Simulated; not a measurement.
**Pd: stiffness from a series of strains**

```
CELL_PARAMETERS angstrom
0.00000 1.94490 1.94490
1.94490 0.00000 1.94490
1.94490 1.94490 0.00000
ATOMIC_POSITIONS crystal
Pd 0.00000 0.00000 0.00000
```

The geometry is COD entry 9008478, unchecked; take it as a test cell.

Spin polarisation is left out, and whether a magnetic state lies lower isn't shown here.

The calculation used an electronic-structure code, DFT, LDA, all-electron LAPW, scalar-relativistic.

Sampling and basis: a Γ-centred 18×18×18 k mesh, Fermi–Dirac smearing of 0.05 eV, basis error target 0.25 meV/atom, no spin polarisation.

The strain is applied along the Cartesian axes of the cell as listed (γ is the engineering shear, twice εxy = εyz = εzx). Fractional coordinates are held (clamped ions).

σ is the change of stress from the unstrained cell, whose pressure is -8.05 GPa (positive in compression); in σ tension is positive, so slopes are stress–strain coefficients at that pressure. In a metal the k mesh adds noise.

Only quantities that a quadratic follows smoothly over the whole series are listed; rougher ones are left out.

```tsv
γ	σxy (GPa)
-0.0300	-2.06
-0.0200	-1.36
-0.0100	-0.67
0.0000	0.00
0.0100	0.68
0.0300	2.10
```

Fit the series and read off the stiffness at zero strain.

Least-squares fits y = p0 + p1 x + p2 x² to the rows give σxy (GPa): p1 = 69.1, p2 = 20. So C44 (clamped ions) = 69 GPa.

One run, at γ = 0.0200, is withheld. Predict its row.

The fits give 1.39; the run gave 1.37.

Run times: 7 timed runs behind this took 28 s to 1.8 min of wall time each (median 1.7 min), on one thread of Arm Neoverse N1 or Arm Neoverse V1. Launch command: `dft run input.yaml --threads 1 --pin off --max-ram 3072MiB --backend cpu --events-out ev --progress --plain --runs-dir out`. The hosts were shared, and the program was a development build.
